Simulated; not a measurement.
Relaxed-ion elastic tensor of PtS in space group P4_2/mmc (No. 131; Pt on 2c, S on 2e) in GPa (Voigt order), DFT-PBEsol with PAW potentials; density 10.29 g/cm³, 18.32 Å³ per atom.

```
 211  65.7   139   0.0   0.0   0.0
65.7   211   139   0.0   0.0   0.0
 139   139   326   0.0   0.0   0.0
 0.0   0.0   0.0  28.4   0.0   0.0
 0.0   0.0   0.0   0.0  28.4   0.0
 0.0   0.0   0.0   0.0   0.0  12.2
```

Problem. Is the crystal mechanically stable?

Solution. Yes: the smallest eigenvalue of C is 12.2 GPa.

Problem. Work out the Voigt, Reuss and Hill averages.

Solution. K_V = 160, K_R = 139, K_H = 149; G_V = 40.8, G_R = 27.1, G_H = 33.9 GPa.

Problem. Give Young's modulus, Poisson's ratio, Pugh's ratio and the universal anisotropy index.

Solution. E = 9KG/(3K + G) = 94.7 GPa; ν = 0.39; K/G = 4.39 (ductile by the Pugh limit of 1.75); A_U = 5G_V/G_R + K_V/K_R − 6 = 2.70.

Problem. Estimate the sound speeds and the Debye temperature.

Solution. v_l = √((K + 4G/3)/ρ) = 4340 m/s, v_t = √(G/ρ) = 1820 m/s, mean 2050 m/s; Θ = (h/k)(3n/4πV)^(1/3) v_m = 232 K.

Problem. Solve the Christoffel equation for the three sound speeds along x, y, z.

Solution. Eigenvalues of C_ijkl n_j n_l equal ρv². In km/s, slowest first: x 1.09, 1.66, 4.53; y 1.09, 1.66, 4.53; z 1.66, 1.66, 5.63.

Problem. How much does each axis shrink under pressure?

Solution. Linear compressibilities β_i = Σ_j S_ij (j = 1 to 3): x 3.6, y 3.6, z -0.017 per TPa.

The first step of the workflow began from a Materials Project structure, measured or hypothetical; the Crystallography Open Database files this formula in space group No. 131, but the cells were not matched. Whether it is the stable phase at ambient conditions was not checked. The cell was relaxed with PBEsol under the symmetry of its start; whether a distortion lowers the energy is not shown. No spin polarisation was allowed. Spin–orbit coupling is left out wherever it is not named.

Potentials: the later of the program's two PAW sets.
